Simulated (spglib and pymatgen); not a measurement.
**O$_{2}$ structure problem**

The cell below is in an arbitrary setting: basis, origin, orientation and order of atoms are not standard.

```
O2
1.0
    3.30832     0.00000     3.64705
    2.85140     1.66242     0.00000
   -2.39449     0.00000     3.64705
O
2
Direct
  0.55322   0.27122   0.96740
  0.50232   0.27122   0.70716
```

Problem. Find the space group, the conventional cell and the occupied Wyckoff positions.

Solution. Monoclinic, point group 2/m, Pearson symbol mS4; the primitive cell holds 2 atoms. Sites, in one of the equivalent choices of origin:

Space group C2/m (No. 12); a = 5.703 Å, b = 3.325 Å, c = 4.363 Å, α = γ = 90.00°, β = 123.29°

```json
[
 {"atom": "O", "site": "4i", "symmetry": "m", "x": "0.0254", "y": "0.0000", "z": "0.1556"}
]
```

Structure: Materials Project mp-611836, relaxed with DFT. By spglib and pymatgen, symprec 0.01 Å.
